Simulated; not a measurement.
MgF2:
```cif
data_F2Mg
_chemical_formula_sum 'Mg1 F2'
_space_group_name_H-M_alt 'P-3m1'
_space_group_IT_number 164
_space_group_name_Hall '-P 3 2"'
_cell_length_a 3.03114
_cell_length_b 3.03114
_cell_length_c 4.22380
_cell_angle_alpha 90.000
_cell_angle_beta 90.000
_cell_angle_gamma 120.000
loop_
_atom_site_label
_atom_site_type_symbol
_atom_site_symmetry_multiplicity
_atom_site_Wyckoff_symbol
_atom_site_fract_x
_atom_site_fract_y
_atom_site_fract_z
_atom_site_occupancy
Mg1 Mg 1 a 0.00000 0.00000 0.00000 1
F1 F 2 d 0.33333 0.66667 0.21829 1
```

Relaxed at zero pressure with LDA (plane waves, PAW).

Question: The volume is lowered by 6 % and shape and atoms relax at that volume. What pressure results, and how do the axes share the change?

Answer: 2.3 GPa; a -0.6 %, b -0.6 %, c -4.9 %; the energy rises by 4 meV/atom.

Question: The gap sampled on the k-mesh is 6.81 eV before. And after?

Answer: 6.82 eV.

Question: Give the new structure.

Answer: 
Space group P-3m1 (No. 164); a = b = 3.0129 Å, c = 4.0186 Å, α = β = 90.00°, γ = 120.00°

```tsv
atom	site	symmetry	x	y	z
Mg	1a	-3m.	0.0000	0.0000	0.0000
F	2d	3m.	0.3333	0.6667	0.2293
```

The phase is kept; no other phase was compared at this pressure.

The start of the workflow was typed in or built on a structure type; neither database checked (COD, Materials Project) lists it. It is not the phase usual at ambient conditions (space group No. 136). The LDA relaxation kept the symmetry of its start; its stability against distortions is not shown here. A crystal of weakly bound layers computed without a dispersion correction: the cell and the soft elastic constants depend strongly on that.

Potentials: the earlier of the program's two PAW sets. The files were generated under PBE; for other functionals the program regenerates the frozen cores, and for LDA and PBEsol the local potential too.
